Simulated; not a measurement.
## Polymorphs of Si2BN

Method: DFT PBE, scalar-relativistic, plane waves, PAW. All cells share a 420 eV cutoff and Γ-centred k meshes spaced at most about 0.3 Å⁻¹ (about 0.25 or finer for metals, 2π included). No spin polarisation.

Formation energies are uncorrected and refer to the elements' standard structures at the same level (N₂ as a molecule).

All energies are static (0 K, no zero-point motion). The comparison covers the computed candidates alone. No dispersion correction is applied, so the spacing and binding between layers, chains or molecules are poorly described (P6/mmm, P4/mmm at 12.1 Å³/atom), and this can change margins and order among such cells.

Invented guesses were relaxed alike, and ends that match in structure were merged. ΔE counts from the first row. Coordination counts B or Si atoms around N (for each partner element, those within 1.25 times its shortest distance or 1.15 times the sum of covalent radii, where it is the nearest in units of that sum or under 1.3; the shortest distance is added where it exceeds 1.18 times the sum of covalent radii). The ends were matched against large subsets of the Crystallography Open Database and the Materials Project, so a missing match doesn't prove that a structure is unreported.

| # | reached from | type and space group | atoms | Å³/atom | coordination | ΔE (meV/atom) | gap on mesh (eV) | in databases |
| --- | --- | --- | --- | --- | --- | --- | --- | --- |
| 1 | a relaxed cell, shaken at random and relaxed again | P-4m2 (No. 115) | 4 | 11.1 | N 4 | 0 | 0.00 | no match |
| 2 | random cell | P4/mmm (No. 123) | 4 | 9.2 | N 6 | 539 | 0.00 | no match |
| 3 | random cell | P6/mmm (No. 191) | 4 | 14.4 | N 2 | 794 | 0.00 | no match |
| 4 | random cell | P4/mmm (No. 123) | 4 | 12.1 | N 4 | 973 | 0.00 | no match |
| 5 | Ca2TlCd type (P4/mmm) | P4/mmm (No. 123) | 4 | 9.4 | N 8 from 2.2 Å | 1454 | 0.00 | no match |
| 6 | HfAl2Zn type (P4/mmm) | P4/mmm (No. 123) | 4 | 9.5 | N 8 from 2.3 Å | 1491 | 0.00 | no match |
| 7 | random cell | I4/mmm (No. 139) | 4 | 9.7 | N 8 from 2.3 Å | 1565 | 0.00 | no match |

The lowest: Space group P-4m2 (No. 115), tetragonal, a = 3.206 Å, c = 4.320 Å. Si has 2 B at 1.93 Å and 2 N at 1.94 Å; around B lie 4 Si at 1.93 Å; N is surrounded by 4 Si at 1.94 Å. Its energy over the elements is −0.28 eV/atom. It lies below the elements, which doesn't yet make it stable against other compounds or structures. An observed structure of this formula, if there is one, may be missing.

Space group P-4m2 (No. 115). a = 3.206 Å, b = 3.206 Å, c = 4.320 Å, α = 90.00°, β = 90.00°, γ = 90.00°
```tsv
atom	site	symmetry	x	y	z
Si	2g	2mm.	0.5000	0.0000	0.2492
B	1b	-4m2	0.5000	0.5000	0.0000
N	1d	-4m2	0.0000	0.0000	0.5000
```

The second: Space group P4/mmm (No. 123), tetragonal, a = 3.008 Å, c = 4.088 Å. Around Si on its first site lie 2 N at 2.04 Å and 4 B at 2.13 Å; around Si on its second site lie 2 B at 2.04 Å and 4 N at 2.13 Å; B has 6 Si at 2.04–2.13 Å; N is surrounded by 6 Si at 2.04–2.13 Å. Counting B or Si atoms around N, the first has N 4 and the second has N 6. Shaken at random and relaxed again, row 2 falls into row 1, 0.54 eV/atom lower, so it is a saddle point or a shallow minimum. Cells without such a test can be saddle points.

```cif
data_structure
_symmetry_space_group_name_H-M 'P4/mmm'
_symmetry_Int_Tables_number 123
_cell_length_a 3.0084
_cell_length_b 3.0084
_cell_length_c 4.0877
_cell_angle_alpha 90.000
_cell_angle_beta 90.000
_cell_angle_gamma 90.000
_cell_volume 37.00
loop_
_atom_site_label
_atom_site_type_symbol
_atom_site_symmetry_multiplicity
_atom_site_Wyckoff_symbol
_atom_site_fract_x
_atom_site_fract_y
_atom_site_fract_z
_atom_site_occupancy
Si1 Si 1 d 0.50000 0.50000 0.50000 1
Si2 Si 1 a 0.00000 0.00000 0.00000 1
B1 B 1 b 0.00000 0.00000 0.50000 1
N1 N 1 c 0.50000 0.50000 0.00000 1
```

Some types were kept out of the candidates beforehand, so the set may lack a known form.
